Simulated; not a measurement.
KMgF3:
```
KMgF3
1.0
    3.99125     0.00000     0.00000
    0.00000     3.99125     0.00000
    0.00000     0.00000     3.99125
K Mg F
1 1 3
Cartesian
  1.99563   1.99563   1.99563
  0.00000   0.00000   0.00000
  0.00000   1.99563   0.00000
  1.99563   0.00000   0.00000
  0.00000   0.00000   1.99563
```

x, y and z are the axes in which the lattice vectors are written.

Q: Give the high-frequency dielectric tensor and the Born effective charge tensors of the independent atoms from DFPT, DFT-PBEsol with PAW potentials.

A: 
ε∞:
```
2.12  0.00  0.00
0.00  2.12  0.00
0.00  0.00  2.12
```
Z* of atom 1 (K), rows: field, columns: displacement, in e:
```
1.19  0.00  0.00
0.00  1.19  0.00
0.00  0.00  1.19
```
Z* of atom 2 (Mg), rows: field, columns: displacement, in e:
```
2.00  0.00  0.00
0.00  2.00  0.00
0.00  0.00  2.00
```
Z* of atom 3 (F), rows: field, columns: displacement, in e:
```
-0.96   0.00   0.00
 0.00  -1.28   0.00
 0.00   0.00  -0.96
```

Space group Pm-3m (cubic perovskite). The PBEsol relaxation kept the symmetry of its start; phonons on a q-mesh show no instability.

Potentials: the later of the program's two PAW sets.
